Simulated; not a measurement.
**PdRhN2, first-principles data**

PdRhN$_{2}$:
```yaml
crystal:
  lattice:
    - [1.46433, 0.84543, 6.10280]
    - [-1.46433, 0.84543, 6.10280]
    - [0.00000, -1.69086, 6.10280]
  atoms:
    - { symbol: Rh, position: [0.50000, 0.50000, 0.50000] }
    - { symbol: Pd, position: [0.00000, 0.00000, 0.00000] }
    - { symbol: N, position: [0.89430, 0.89430, 0.89430] }
    - { symbol: N, position: [0.10570, 0.10570, 0.10570] }
```

Space group R-3m (No. 166); conventional cell a = 2.929 Å, b = 2.929 Å, c = 18.308 Å, α = 90.00°, β = 90.00°, γ = 120.00°.

Method: PBEsol in a plane-wave PAW code. The cell and atoms are relaxed at this level. Other levels are named where they apply.

### Cell and energy

| Property | Result |
|---|---|
| Volume per atom | 11.33 Å³ |
| Density | 8.69 g/cm³ |
| Formation energy from the elements (no fitted shifts) | 0.55 eV/atom |

### Electronic structure

| Item | Result |
|---|---|
| Electronic character | metallic (no gap) |
| Density of states at the Fermi level | 0.79 states/eV per atom (mean over ±0.08 eV) |

### Magnetism

| Property | Result |
|---|---|
| Magnetic order | non-magnetic (starting moments vanished) |

### Mechanics

| Item | Value |
|---|---|
| Bulk modulus (Birch–Murnaghan fit) | 203 GPa |
| Pressure derivative B′ | 4.0 |

The start of the workflow was typed in or built on a structure type; neither database checked (COD, Materials Project) lists it. Its standing as an ambient phase is unchecked. The cell was relaxed with PBEsol under the symmetry of its start; whether a distortion lowers the energy is not shown. The workflow began spin-polarised and lost its moments. Its formation energy is positive at this level, so the cell may be metastable or incomplete. The references are the lowest solids computed at this level, not always the standard phases (solids in place of the gases). Spin–orbit coupling is left out wherever it is not named.

Potentials: the earlier of the program's two PAW sets. The files were generated under PBE; for other functionals the program regenerates the frozen cores, and for LDA and PBEsol the local potential too.
